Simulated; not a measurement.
One crystal and one scan (scan of one atom of the cell) at two levels, PBE (plane waves to 420 eV, PAW, scalar-relativistic) and r2SCAN (plane waves to 500 eV, PAW, scalar-relativistic), each from its own relaxed cell and on its own mesh. The cell shown is that of PBE.

Starting cell, MgSe (rock salt):

```xyz
2
Lattice="0.0000 2.7542 2.7542 2.7542 0.0000 2.7542 2.7542 2.7542 0.0000" Properties=species:S:1:pos:R:3 pbc="T T T"
Se     0.0000     0.0000     0.0000
Mg     2.7542     2.7542     2.7542
```

In each cell atom 1 (Se, nearest neighbour Mg at 2.754 Å; its periodic images, 3.9 Å or more away, move with it) moves by s·(1.000, 0.000, 0.000) (along Cartesian x), the rest being held.

Energies are smeared free energies. MgSe was relaxed with its symmetry unable to fall. Percentages come from the unrounded values.

Results of PBE:

```
Property                                                                                                                           Value
------------------------------------------------------------------------  --------------------------------------------------------------
Lattice constant a (Å)                                                                                                             5.508
Band gap of the relaxed cell, no spin-orbit coupling (eV)                                                                           1.77
Force constant k = d²E/ds² at s = 0 (finite differences) (eV/Å²)                                                                    2.03
Zone-centre optical wavenumber from k (transverse: no LO-TO term) (cm⁻¹)                                                             172
Shape of the curve                                                        a single well with its minimum at or next to zero displacement
```

Problem. What does r2SCAN give for the same quantities?

Solution. 
```csv
quantity,r2SCAN,PBE − r2SCAN
Lattice constant a (Å),5.472,+0.036 (+0.7 %)
"Band gap of the relaxed cell, no spin-orbit coupling (eV)",2.48,-0.71 (-28 %)
Force constant k = d²E/ds² at s = 0 (finite differences) (eV/Å²),2.28,-0.25 (-11 %)
Zone-centre optical wavenumber from k (transverse: no LO-TO term) (cm⁻¹),182,-10 (-6 %)
```

PBE gives the higher value for: lattice constant a. PBE gives the lower value for: band gap of the relaxed cell, no spin-orbit coupling; force constant k = d²E/ds² at s = 0; zone-centre optical wavenumber from k. Both give the same shape of the curve: a single well with its minimum at or next to zero displacement.

(For displaced atoms, the force is minus the slope of the energy, and its curvature is a force constant, which sets phonon frequencies.)
